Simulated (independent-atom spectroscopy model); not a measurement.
Calculated for a thin film: kinematic factor at the mean atomic weight, Rutherford cross section in the laboratory frame with L'Ecuyer screening, area = atoms × cross section. Energy loss, isotope splitting and nuclear resonances are left out, resolution is ideal, and atoms about as light as the ion give no peak. Conditions: 1 MeV ⁴He ions, scattering angle 120°.

Problem. Which composition gives this spectrum?

| energy (keV) | relative intensity |
| --- | --- |
| 815 | 56.9 |
| 933 | 100.0 |

In this model the signal per atom, relative to the largest, is 0.163 for the peak at 815, 1.00 for the peak at 933.

A. Yb₃Ni
B. YbNi
C. YbNi₂
D. Yb₂Ni₇

Solution. D. Assignments: 815 Ni, 933 Yb. Intensity over signal per atom gives Ni 56.9/0.163 ≈ 350, Yb 100.0/1.00 ≈ 100, in the ratio 7 : 2.
